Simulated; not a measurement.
Relaxed hypothetical Zr (diamond):

```xyz
4
Lattice="0.0000 6.1372 6.1372 3.0686 3.0686 6.1372 3.0686 3.0686 0.0000" Properties=species:S:1:pos:R:3 pbc="T T T"
Zr     1.5343     1.5343     1.5343
Zr     1.5343     4.6029     4.6029
Zr     0.0000     0.0000     0.0000
Zr     3.0686     6.1372     3.0686
```

A phonon eigenvector at X = (0.5, 0.5, 0.0) is frozen into this cell: atom i moves by Q times the vector below, so Q is the largest atomic displacement, in Å. The cell is held. It is one choice among 2 degenerate patterns. (q is in reciprocal vectors of the primitive cell; the cell shown is doubled to hold the pattern.)

```json
[
 {"atom": "Zr1", "x": "0.000", "y": "1.000", "z": "0.000"},
 {"atom": "Zr2", "x": "0.000", "y": "-1.000", "z": "0.000"},
 {"atom": "Zr3", "x": "1.000", "y": "0.000", "z": "0.000"},
 {"atom": "Zr4", "x": "-1.000", "y": "0.000", "z": "0.000"}
]
```

All values below come from PBEsol (plane waves to 420 eV, PAW, scalar-relativistic). k mesh 13×13×13 (Γ-centred), Fermi-Dirac smearing 0.05 eV. The energy includes the smearing's −TS. With partly filled bands, energies and forces of such displacements shift with the k mesh and the smearing. Zr is run without spin polarisation. Zr was placed on the diamond prototype; in this space group it isn't among the measured cells at hand, so it is a hypothetical phase, unless it forms under other conditions; at ambient pressure Zr is hcp (space group No. 194) at room temperature and bcc (No. 229) at high temperature. Zr was relaxed with its symmetry unable to fall. The zero of ΔE is the undisplaced structure. The last digit holds for this mesh only.

```json
[
 {"Q (Å)": "-0.660", "ΔE (meV/cell)": "withheld"},
 {"Q (Å)": "-0.550", "ΔE (meV/cell)": "-3393.5"},
 {"Q (Å)": "-0.440", "ΔE (meV/cell)": "-2447.5"},
 {"Q (Å)": "-0.330", "ΔE (meV/cell)": "-1536.2"},
 {"Q (Å)": "-0.220", "ΔE (meV/cell)": "-751.6"},
 {"Q (Å)": "-0.110", "ΔE (meV/cell)": "-201.3"},
 {"Q (Å)": "0.000", "ΔE (meV/cell)": "0.0"},
 {"Q (Å)": "0.110", "ΔE (meV/cell)": "-201.3"},
 {"Q (Å)": "0.220", "ΔE (meV/cell)": "-751.6"},
 {"Q (Å)": "0.330", "ΔE (meV/cell)": "-1536.2"},
 {"Q (Å)": "0.440", "ΔE (meV/cell)": "-2447.5"},
 {"Q (Å)": "0.550", "ΔE (meV/cell)": "-3393.5"},
 {"Q (Å)": "0.660", "ΔE (meV/cell)": "withheld"}
]
```

### Question
Fit an even polynomial form (powers 2, 4, 6) to the given rows and predict ΔE at Q = -0.660.

### Answer
Least squares on the 11 given rows: ΔE = (-16640)·Q² + (25680)·Q⁴ + (-25630)·Q⁶, in meV/cell with Q in Å; root-mean-square residual 3.07 meV/cell. At -0.660 the fit gives -4494.1 meV/cell; the calculation gives -4275.8 meV/cell, so the extrapolation is off by -218.3 (-5.1 %). The quadratic term alone would give -7248.4 meV/cell: it is negative, as the undisplaced cell is unstable along this move.

(For displaced atoms, the force is minus the slope of the energy, and its curvature is a force constant, which sets phonon frequencies.)
